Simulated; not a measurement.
HfS2:
```cif
data_HfS2
_chemical_formula_sum 'Hf1 S2'
_space_group_name_H-M_alt 'P-3m1'
_space_group_IT_number 164
_space_group_name_Hall '-P 3 2"'
_cell_length_a 3.63732
_cell_length_b 3.63732
_cell_length_c 5.96348
_cell_angle_alpha 90.000
_cell_angle_beta 90.000
_cell_angle_gamma 120.000
loop_
_atom_site_label
_atom_site_type_symbol
_atom_site_symmetry_multiplicity
_atom_site_Wyckoff_symbol
_atom_site_fract_x
_atom_site_fract_y
_atom_site_fract_z
_atom_site_occupancy
Hf1 Hf 1 a 0.00000 0.00000 0.00000 1
S1 S 2 d 0.33333 0.66667 0.24053 1
```

Relaxed with r²SCAN+D4.

Question: Which orbitals make up the states near the band edges at the r²SCAN+D4 level (PAW)?

Answer: Top 1 eV of the valence band: S 3p 92 %. Bottom 1 eV of the conduction band: Hf 5d 75 %, S 3p 17 %. Projections are on Löwdin-orthogonalised atomic valence shells; empty p or d shells of many metals are not among them.

Question: Tabulate the density of states.

Answer: States/eV per cell of 3 atoms, in 0.25 eV bins, energy from the valence-band maximum.

```csv
E (eV),total,S 3p,Hf 5d,S 3s
-7.85,0.00,0.00,0.00,0.00
-7.60,0.00,0.00,0.00,0.00
-7.35,0.00,0.00,0.00,0.00
-7.10,0.00,0.00,0.00,0.00
-6.85,0.00,0.00,0.00,0.00
-6.60,0.00,0.00,0.00,0.00
-6.35,0.00,0.00,0.00,0.00
-6.10,0.00,0.00,0.00,0.00
-5.85,0.00,0.00,0.00,0.00
-5.60,0.00,0.00,0.00,0.00
-5.35,0.00,0.00,0.00,0.00
-5.10,0.02,0.01,0.00,0.00
-4.85,0.89,0.54,0.20,0.01
-4.60,1.29,0.81,0.28,0.03
-4.35,2.01,1.31,0.40,0.06
-4.10,2.13,1.41,0.44,0.10
-3.85,2.25,1.57,0.49,0.08
-3.60,3.63,2.75,0.63,0.08
-3.35,3.20,2.29,0.66,0.11
-3.10,1.65,1.15,0.42,0.02
-2.85,3.75,2.46,1.17,0.04
-2.60,4.71,3.19,1.36,0.06
-2.35,4.31,3.23,0.85,0.12
-2.10,2.76,2.09,0.48,0.11
-1.85,1.95,1.55,0.28,0.06
-1.60,2.79,2.42,0.25,0.05
-1.35,3.29,2.89,0.27,0.05
-1.10,2.58,2.28,0.21,0.03
-0.85,1.99,1.81,0.11,0.02
-0.60,1.51,1.38,0.09,0.01
-0.35,0.92,0.87,0.03,0.00
-0.10,0.36,0.35,0.01,0.00
0.15,0.00,0.00,0.00,0.00
0.40,0.00,0.00,0.00,0.00
0.65,0.00,0.00,0.00,0.00
0.90,0.00,0.00,0.00,0.00
1.15,0.00,0.00,0.00,0.00
1.40,0.05,0.01,0.04,0.00
1.65,0.95,0.18,0.68,0.02
1.90,1.29,0.25,0.93,0.02
2.15,1.57,0.28,1.16,0.02
2.40,2.58,0.38,2.04,0.02
2.65,1.50,0.24,1.18,0.01
2.90,1.37,0.20,1.09,0.00
3.15,1.02,0.22,0.74,0.00
3.40,1.44,0.33,1.02,0.01
3.65,1.90,0.41,1.38,0.01
3.90,2.17,0.41,1.64,0.01
4.15,2.93,0.39,2.38,0.02
4.40,5.25,0.42,4.38,0.01
4.65,0.00,0.00,0.00,0.00
4.90,0.00,0.00,0.00,0.00
5.15,0.03,0.01,0.02,0.00
5.40,2.20,0.58,1.17,0.13
5.65,2.75,0.78,1.44,0.11
5.90,3.63,1.07,1.86,0.13
6.15,1.91,0.54,0.94,0.08
```

The cell was relaxed with r²SCAN+D4 under the symmetry of its start. No spin polarisation was allowed. Spin–orbit coupling is left out wherever it is not named.

Potentials: the later of the program's two PAW sets.
